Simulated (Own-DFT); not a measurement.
# Which arrangement is lower? C36Si36, 72 atoms

Source: density functional calculations with Own-DFT, an unreviewed in-house program that is no longer used. Nothing was measured or relaxed, and spin and spin-orbit coupling are left out.

All runs used: PBE; PseudoDojo norm-conserving scalar-relativistic files; cutoff 42 hartree; 4 x 4 x 3 k mesh centred on Gamma; Fermi-Dirac smearing of 0.1 eV.

Caveats: forces on such cells passed a denser k mesh, each cell not checked; stress not checked against mesh or cutoff.

All cells hold the same atoms in the same cell, with vectors in Å (9.248, 0.000, 0.000); (-4.624, 8.009, 0.000); (0.000, 0.000, 10.068). Atoms are randomly off their ideal sites, by an rms of u per axis. E is the free energy of the whole cell, counted from the lowest run. The arrangements:

- A: 2H SiC
- B: 4H SiC

| arrangement | u (Å) | E (eV) | P (GPa) |
|---|---|---|---|
| A | 0.0297 | 0.305 | 3.90 |
| A | 0.0302 | 0.321 | 3.88 |
| A | 0.0307 | 0.446 | 3.89 |
| A | 0.0560 | 5.524 | 5.75 |
| A | 0.0578 | 7.779 | 6.50 |
| A | 0.0615 | 7.132 | 6.06 |
| B | 0.0310 | 0.000 | 3.74 |
| B | 0.0310 | 0.056 | 3.86 |
| B | 0.0314 | 0.062 | 3.80 |
| B | 0.0557 | 6.180 | 5.69 |
| B | 0.0562 | 5.823 | 5.70 |
| B | 0.0618 | 7.412 | 5.86 |

The question: what order do the arrangements take when the shaking is discounted?

## Worked answer

Fit E = a + b u², with one b for all and one a for each arrangement, and with residuals divided by u², since the noise grows with the moves. Then b = 2634 eV/Å², the scatter at u = 0.04 Å is 0.25 eV, and against A:

- B: -0.44 ± 0.12 eV (lower)

The cells share one lattice and weren't relaxed, which can shift such small differences either way.
